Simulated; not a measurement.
Input file for the unnamed code:

Unnamed-code input:
```yaml
crystal:
  lattice:
    - [-2.305, 2.305, 2.305]
    - [2.305, -2.305, 2.305]
    - [2.305, 2.305, -2.305]
  atoms:
    - { symbol: Eu, position: [0.0, 0.0, 0.0], spin: 7.0 }
kpoints:
  mp_grid: { grid: [10, 10, 10] }
hamiltonian:
  xc: r2scan
  dispersion: d4
  pseudopotentials: { kind: paw }
magnetization: { spin_polarized: true }
scf:
  occupations: { method: gaussian, width: 0.1 }
relax:
  f_tol: 0.02
  max_steps: 150
  cell: {}
output: { eigenvalues: true, populations: true }
```

Output (shortened):

```
Relaxation: its limit of steps is 150 (relax.max_steps)
Eu: projections on atomic orbitals take those of the free atom [Kr 4d10] 4f7 5s2 5p6 5d0 6s2, of charge +0.00 (hamiltonian.pseudopotentials.projection_atoms) …
Pseudopotentials: kind: paw
Pseudopotential: Eu, paw, valence charge 17
Functional definition: r2SCAN
Crystal: 1 atoms, lattice volume = 48.986 Å³
Basis set: ecut = 500 eV, 1253 PW (Γ), exchange–correlation on 120×120×120 points (64 copies of the dense FFT grid, shifted against one another)
Bands: 16, of which v1, the nominal top of the filled ones, is band 9 counted from 1 (8 counted from 0)
Symmetry: 48 space group operations
Space group: Im-3m (ITA 229), of the structure as read, at distance tolerance 3.7e-5 Å
k-points: 47 of 1000
PAW frozen core: Eu, regenerated for the run's functional
Initial density: superposition of atomic densities (chi_scale 0.1, normalization cell)
Starting moments: Σ|m| = 7 μB on 1 of 1 site
Initial wavefunctions: pseudopotential atomic-orbital guess
Eigensolver: davidson
Functional: x = r2scan, c = r2scan; τ floored in thin density (d = 2e-4 eV/Å³)
Mixer restart at iter 1: flushing history
all-band conjugate gradients solve this SCF's bands
spin=Collinear: Kerker preconditioning applied to the charge; magnetization (m = ρ↑ − ρ↓) channel mixes plain (no charge-response kernel on spin).
SCF 1 converged in 16 iterations: F = -8780.198930 eV  dr2 = 5.87e-8
relax step   1: F+E_penalty+E_count = -8780.19892950 eV  Δ(F+E_penalty+E_count) = +0.000e0 eV  max|allowed force component| = 0.000e0 eV/Å  Δτ_max = 0.0000 Å  P = -1.357 GPa  Ω = 48.986 Å³  (16 SCF iters, dr2 threshold 1.00e-7 eV, accepted)
density extrapolation: transplant  |δρ|_rms = 2.678e-1 e/Å³  SAD shift = 1.857e-2 e/Å³
Crystal: 1 atoms, lattice volume = 47.260 Å³
Basis set: ecut = 500 eV, 1205 PW (Γ), exchange–correlation on 120×120×120 points (64 copies of the dense FFT grid, shifted against one another)
Initial density: handed on by an earlier stage of this run
Starting moments: Σ|m| = 7 μB on 1 of 1 site; this step starts from the density that it was given
Initial wavefunctions: those handed on with the density
spin=Collinear: Kerker preconditioning applied to the charge; magnetization (m = ρ↑ − ρ↓) channel mixes plain (no charge-response kernel on spin).
SCF 2 converged in 13 iterations: F = -8780.212256 eV  dr2 = 3.39e-8
relax step   2: F+E_penalty+E_count = -8780.21225620 eV  Δ(F+E_penalty+E_count) = -1.333e-2 eV  max|allowed force component| = 0.000e0 eV/Å  Δτ_max = 0.0000 Å  P = -0.975 GPa  Ω = 47.260 Å³  energy of the carried Pulay correction = +7.090e-4 eV  (13 SCF …
density extrapolation: transplant  |δρ|_rms = 2.715e-1 e/Å³  SAD shift = 4.594e-2 e/Å³
Crystal: 1 atoms, lattice volume = 43.372 Å³
Basis set: ecut = 500 eV, 1061 PW (Γ), exchange–correlation on 120×120×120 points (64 copies of the dense FFT grid, shifted against one another)
spin=Collinear: Kerker preconditioning applied to the charge; magnetization (m = ρ↑ − ρ↓) channel mixes plain (no charge-response kernel on spin).
SCF 3 converged in 15 iterations: F = -8780.224791 eV  dr2 = 2.47e-10
relax step   3: F+E_penalty+E_count = -8780.22479105 eV  Δ(F+E_penalty+E_count) = -1.253e-2 eV  max|allowed force component| = 0.000e0 eV/Å  Δτ_max = 0.0000 Å  P = +0.147 GPa  Ω = 43.372 Å³  energy of the carried Pulay correction = +2.404e-3 eV  (15 SCF …
density extrapolation: transplant  |δρ|_rms = 2.805e-1 e/Å³  SAD shift = 5.927e-3 e/Å³
Crystal: 1 atoms, lattice volume = 43.845 Å³
spin=Collinear: Kerker preconditioning applied to the charge; magnetization (m = ρ↑ − ρ↓) channel mixes plain (no charge-response kernel on spin).
SCF 4 converged in 12 iterations: F = -8780.224778 eV  dr2 = 2.30e-8
relax step   4: F+E_penalty+E_count = -8780.22477768 eV  Δ(F+E_penalty+E_count) = +1.337e-5 eV  max|allowed force component| = 0.000e0 eV/Å  Δτ_max = 0.0000 Å  P = -0.010 GPa  Ω = 43.845 Å³  energy of the carried Pulay correction = +2.190e-3 eV  (12 SCF …
Crystal: 1 atoms, lattice volume = 43.845 Å³
Initial wavefunctions: pseudopotential atomic-orbital guess (no wavefunctions were taken with the density)
spin=Collinear: Kerker preconditioning applied to the charge; magnetization (m = ρ↑ − ρ↓) channel mixes plain (no charge-response kernel on spin).
SCF 5 converged in 14 iterations: F = -8780.223277 eV  dr2 = 1.30e-12
relax step   5: F+E_penalty+E_count = -8780.22327681 eV  Δ(F+E_penalty+E_count) = +1.501e-3 eV  max|allowed force component| = 0.000e0 eV/Å  Δτ_max = 0.0000 Å  P = -0.053 GPa  Ω = 43.845 Å³  stress off target by 5.26e-2 GPa  SCF on the basis re-selected at …
density extrapolation: transplant  |δρ|_rms = 2.793e-1 e/Å³  SAD shift = 1.923e-3 e/Å³
Crystal: 1 atoms, lattice volume = 43.690 Å³
spin=Collinear: Kerker preconditioning applied to the charge; magnetization (m = ρ↑ − ρ↓) channel mixes plain (no charge-response kernel on spin).
SCF 6 converged in 12 iterations: F = -8780.223370 eV  dr2 = 2.00e-9
relax step   6: F+E_penalty+E_count = -8780.22336956 eV  Δ(F+E_penalty+E_count) = -9.275e-5 eV  max|allowed force component| = 0.000e0 eV/Å  Δτ_max = 0.0000 Å  P = -0.002 GPa  Ω = 43.690 Å³  energy of the carried Pulay correction = +6.642e-5 eV  (12 SCF …
Crystal: 1 atoms, lattice volume = 43.690 Å³
spin=Collinear: Kerker preconditioning applied to the charge; magnetization (m = ρ↑ − ρ↓) channel mixes plain (no charge-response kernel on spin).
SCF 7 converged in 11 iterations: F = -8780.223302 eV  dr2 = 6.45e-12
relax step   7: F+E_penalty+E_count = -8780.22330230 eV  Δ(F+E_penalty+E_count) = +6.726e-5 eV  max|allowed force component| = 0.000e0 eV/Å  Δτ_max = 0.0000 Å  P = -0.003 GPa  Ω = 43.690 Å³  stress off target by 2.83e-3 GPa  SCF on the basis re-selected at …
the relaxation's final electronic state is not compared with the one that a single-point calculation of its input finds at the relaxed geometry …
SCF converged after 11 iterations
Stability not checked (another_mixer)
Magnetization: 7.7083 μB (12.3542 up, 4.6458 down)
Absolute magnetization: 7.7083 μB (∫|ρ↑−ρ↓|, with the PAW one-centre terms)
Spin contamination: 0.0078 ħ² per cell (⟨S²⟩ above its minimum at these occupations)
Per-site moments (μB) at R_I (Å): [(7.239860683723348, 1.5852346606900949)]
Free energy (F): -8780.223302 eV
Harris-Foulkes:  -8780.223302 eV  (|F-HF|=3.64e-12)
Internal energy: -8780.213327 eV  (E = F + TS)
E sigma→0 (E₀):  -8780.218315 eV
Entropy (-TS):   -0.009975 eV (-9.975 meV/atom)
Fermi energy:    8.772390 eV
--- Per-component energies (eV) ---
  E_band       = -59.680786
  E_kinetic    = 349.095081
  E_local      = -2189.693398  (includes V_loc(G=0)·N_el)
  E_nonlocal   = 475.251763
  E_hartree    = 869.324174
  E_xc         = -169.126499
  E_vxc        = -223.155808  (∫ρ·V_xc dr)
  E_paw        = -6408.852712  (= ΣΔE_a)
  E_vpaw       = -223.018427  (= ΣTr[D̂ρ^β])
  E_aug_tail   = 0.000000  (compensation charges beyond the density's cutoff)
  E_vtau       = 13.191803  (kinetic-family band-sum trace: ∫τ·v_τ [+ j·A + Jᵃ·Aᵃ] dr)
  E_ewald      = -1706.438290
  E_disp       = -0.054189  (pairwise vdW)
  E_core_change = 0.280744  (= ΣΔE_core)
  E_smearing   = -0.009975  (= −TS)
  E_closure    =  0.000000  (closes the sum)
  Σ components = -8780.223302   (vs F -8780.223302, Δ=0.00e0)
--- Forces (eV/Å), atoms counted from 1 ---
  atom   1  Eu     0.00000000     0.00000000     0.00000000
  max |Σ_I F_I| component: 0.0 eV/Å
--- Stress (GPa, compression-positive) ---
       -0.002832       0.000000       0.000000
        0.000000      -0.002832       0.000000
        0.000000       0.000000      -0.002832
  P = ⅓ Tr σ = -0.0028 GPa (-0.028 kbar)
  The stress holds the Pulay correction. Without it, at fixed plane waves, as pw.x and ABINIT print it: P = -0.0721 GPa
  The stress includes an estimate of the error left by incomplete SCF convergence (largest component -0.0001 GPa).
--- Band table (eV; the first three rows and the last of 94) ---
  k-point 0 ↑: bands = ["-34.3391", "-12.3212", "-12.3212", "-12.3212", "3.9485", "8.0839", "8.0839", "8.0839", "8.1917", "8.1917", "8.1917", "8.2218", "10.7970", "10.7970", "10.7970", "12.3156"]
  k-point 1 ↑: bands = ["-34.3361", "-12.3617", "-12.3335", "-12.3215", "4.1803", "8.0819", "8.0868", "8.0919", "8.1807", "8.1843", "8.1863", "8.2082", "10.6180", "10.6844", "11.0397", "12.0879"]
  k-point 2 ↑: bands = ["-34.3284", "-12.4657", "-12.3656", "-12.3223", "4.8279", "8.0766", "8.0881", "8.1163", "8.1472", "8.1560", "8.1805", "8.2023", "10.1652", "10.2017", "11.7292", "12.0099"]
  k-point 46 ↓: bands = ["-30.4914", "-9.8674", "-9.8674", "-9.8674", "8.8519", "8.8519", "13.7618", "13.7618", "13.7618", "14.2698", "14.7136", "14.7136", "14.7136", "15.7722", "15.7722", "15.7722"]
  band table: 16 of 16 bands, residual norms ≤ 1.0e-3 eV
--- Relaxed structure (5 steps of the walk, 5 accepted, 2 SCFs on fresh bases) ---
  F+E_penalty+E_count = -8780.22330230 eV   max|allowed force component| = 0.000e0 eV/Å   (the final SCF, on the basis selected at the relaxed cell)
to start a new deck from the relaxed geometry:
  cell:  # Å, volume = 43.6905 Å³
    - [-2.218753110492488, 2.218753110492488, 2.218753110492488]
    - [2.218753110492488, -2.218753110492488, 2.218753110492488]
    - [2.218753110492488, 2.218753110492488, -2.218753110492488]
  atoms:
    - { symbol: Eu, position: [0.0, 0.0, 0.0] }
--- Löwdin populations: 1 site ---
  site symbol       q [e]    m [muB]
     0     Eu     16.9511     7.6764
  spilling = 0.002874 (of n_electrons = 17.000000)
```

Cost: roughly 100 core-seconds on shared cores.

The r²SCAN+D4 relaxation kept the symmetry of its start. The runs shown start from the moments given; the last run of the workflow is ferromagnetic, chosen from 3 collinear starts compared on coarse meshes (ties went to the first, and starts can fall back to one state), not a proven ground state. Textbook magnetic order: helical. Caveat: open 4f shells can settle in a state that is not the lowest. No Hubbard U is applied. The pairwise dispersion correction was not fitted to metals. Scalar-relativistic: spin–orbit coupling is off unless named, which matters more the heavier the elements.

Potentials: the later of the program's two PAW sets.

The unnamed code is a plane-wave DFT program.
